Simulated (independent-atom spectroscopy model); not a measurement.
Calculated: specular X-ray reflectivity by Parratt recursion with Névot-Croce roughness and Henke factors; no beam divergence or background; θ is the grazing angle of incidence, not 2θ. Photon energy 8047.8 eV (λ = 1.5406 Å).

Q: A film of InSb lies on SiC (density 3.21 g/cm³, roughness 0.78 nm). What thickness, density and surface roughness give this curve?

```tsv
θ (°)	log₁₀ R
0.1	-0.03
0.15	-0.05
0.2	-0.08
0.25	-0.14
0.3	-0.39
0.35	-0.82
0.4	-1.48
0.45	-1.82
0.5	-1.80
0.55	-1.94
0.6	-2.24
0.65	-2.61
0.7	-2.71
0.75	-2.66
0.8	-2.71
0.85	-2.89
0.9	-3.16
0.95	-3.31
1	-3.29
1.05	-3.27
1.1	-3.36
1.15	-3.53
1.2	-3.71
1.25	-3.77
1.3	-3.75
1.35	-3.77
1.4	-3.86
1.45	-4.00
1.5	-4.11
1.55	-4.14
1.6	-4.14
1.65	-4.18
1.7	-4.27
1.75	-4.37
1.8	-4.44
1.85	-4.46
1.9	-4.49
1.95	-4.54
2	-4.61
2.05	-4.68
2.1	-4.73
2.15	-4.76
2.2	-4.80
2.25	-4.85
2.3	-4.90
2.35	-4.96
2.4	-5.00
2.45	-5.04
2.5	-5.08
2.55	-5.12
```

A: The curve was made with thickness 15.1 nm, density 5.12 g/cm³ and roughness 0.2 nm. In a fit the fringe spacing fixes the thickness, the fringe contrast, and the critical angle where the film's is the higher one, the density, and the decay at high angle the roughness. Three successive clear minima on this grid, from 0.7° to 1.25°, give λ/(2Δsin θ) ≈ 16 nm without a refraction correction.
